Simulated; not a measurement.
**Relaxing ThRhGe in the BaPtSb-type structure**

The computed numbers are results of PBEsol, scalar-relativistic (no spin polarisation) in a plane-wave PAW code at 420 eV, 8×8×8 k-mesh, Gaussian smearing of 0.05 eV. The datasets are the program's generated set soft_2.

The cell came from substitution into a structure type; whether the compound takes it is for experiment to say.

The start:

```cif
data_structure
_symmetry_space_group_name_H-M 'P 1'
_symmetry_Int_Tables_number 1
_cell_length_a 4.3618
_cell_length_b 4.3618
_cell_length_c 4.6975
_cell_angle_alpha 90.000
_cell_angle_beta 90.000
_cell_angle_gamma 120.000
_cell_volume 77.40
loop_
_atom_site_label
_atom_site_type_symbol
_atom_site_fract_x
_atom_site_fract_y
_atom_site_fract_z
_atom_site_occupancy
Th1 Th 0.00000 0.00000 0.00000 1
Rh1 Rh 0.66667 0.33333 0.50000 1
Ge1 Ge 0.33333 0.66667 0.50000 1
```

The first steps of the search for zero pressure:

| run | level | k-mesh | kind | V (Å³/atom) | P (GPa) | gap on the mesh (eV) |
| --- | --- | --- | --- | --- | --- | --- |
| 1 | PBEsol | 6×6×4 | fixed cell | 25.80 | -16.9 | metal |

(1) At which volume does PBEsol reach zero pressure?

Answer:

(1) About 20.4 Å³/atom, about 21 % under the start.

The steps that followed:

| run | level | k-mesh | kind | V (Å³/atom) | P (GPa) | E − E(final) (meV/atom) | gap on the mesh (eV) |
| --- | --- | --- | --- | --- | --- | --- | --- |
| 2 | PBEsol | 6×6×4 | shape and atoms relaxed, volume fixed | 25.80 | -18.3 | – | metal |
| 3 | PBEsol | 6×6×4 | shape and atoms relaxed, volume fixed | 24.51 | -15.5 | – | metal |
| 4 | PBEsol | 6×6×4 | shape and atoms relaxed, volume fixed | 23.28 | -12.4 | – | metal |
| 5 | PBEsol | 6×6×4 | shape and atoms relaxed, volume fixed | 22.12 | -8.3 | – | metal |
| 6 | PBEsol | 6×6×4 | shape and atoms relaxed, volume fixed | 21.01 | -3.0 | – | metal |
| 7 | PBEsol | 6×6×4 | shape and atoms relaxed, volume fixed | 20.51 | 0.1 | – | metal |
| 8 | PBEsol | 8×8×8 | shape and atoms relaxed, volume fixed | 20.51 | -0.9 | 0.3 | metal |
| 9 | PBEsol | 8×8×8 | shape and atoms relaxed, volume fixed | 20.39 | -0.1 | 0.0 | metal |

The final structure (symmetry read at 0.01 Å). Symmetry: P-6m2, No. 187, hexagonal system. Conventional cell: a = 4.380 Å, b = 4.380 Å, c = 3.682 Å, α = 90.00°, β = 90.00°, γ = 120.00°. Th (site symmetry -6m2) is surrounded by 6 Rh at 3.13 Å and 6 Ge at 3.13 Å. Rh (site symmetry -6m2) has 3 Ge at 2.53 Å as nearest neighbours. Around Ge (site symmetry -6m2) lie 3 Rh at 2.53 Å. (Neighbours are counted to 15 % beyond the shortest distance.)

At the final geometry the gap, band path included, is zero (metallic). The equation of state gives B0 = 124 GPa. Against the elements' standard states, run alike and uncorrected, the formation energy is -0.91 eV/atom. The runs in the table took roughly 3 core-minutes.

**Why it comes out so.**

With 43 valence electrons in the calculation's cell and no magnetic order, the bands, two electrons each, can't all be full or empty: band theory demands a metal. (Only strong correlation, outside this picture, could make a Mott insulator of it.)

The equation of state has an unusual shape (B0′ outside 2.8 to 7.5), so B0 is less sure. These numbers lack spin–orbit coupling. Spin polarisation wasn't tried.
